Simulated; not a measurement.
Consider the following.

WO3:
```cif
data_O12W4
_chemical_formula_sum 'W4 O12'
_space_group_name_H-M_alt 'P 1'
_space_group_IT_number 1
_cell_length_a 7.57239
_cell_length_b 7.57239
_cell_length_c 3.87788
_cell_angle_alpha 90.000
_cell_angle_beta 90.000
_cell_angle_gamma 90.000
loop_
_space_group_symop_operation_xyz
  'x, y, z'
loop_
_atom_site_label
_atom_site_type_symbol
_atom_site_fract_x
_atom_site_fract_y
_atom_site_fract_z
_atom_site_occupancy
W1 W 0.73205 0.23205 0.05476 1
W2 W 0.23205 0.26795 0.94524 1
W3 W 0.26795 0.76795 0.05476 1
W4 W 0.76795 0.73205 0.94524 1
O1 O 0.74442 0.24442 0.51072 1
O2 O 0.24442 0.25558 0.48928 1
O3 O 0.25558 0.75558 0.51072 1
O4 O 0.75558 0.74442 0.48928 1
O5 O 0.25080 0.00563 0.00410 1
O6 O 0.00563 0.74920 0.99590 1
O7 O 0.74920 0.99437 0.00410 1
O8 O 0.99437 0.25080 0.99590 1
O9 O 0.75080 0.49437 0.99590 1
O10 O 0.50563 0.75080 0.00410 1
O11 O 0.24920 0.50563 0.99590 1
O12 O 0.49437 0.24920 0.00410 1
```

This is the PBEsol-relaxed structure.

Problem. All from PBEsol (plane waves, PAW), unless another level is named. Predict the Bader charges.

Solution. W +3.03, O -1.02 to -0.99 e.

Space group P-42_1m. The workflow started from a Materials Project entry (that database holds measured and hypothetical structures alike); the Crystallography Open Database copy checked does not list it. COD files the formula under space group No. 2, 14, 62, 129, 130, 191, so this cell is another polymorph or a model. Whether it is the stable phase at ambient conditions was not checked. Symmetry was held in the PBEsol relaxation; whether a distortion lowers the energy is not shown. The run is not spin-polarised. No Hubbard U is applied. Scalar-relativistic: spin–orbit coupling is off unless named, which matters more the heavier the elements.

Potentials: the later of the program's two PAW sets.
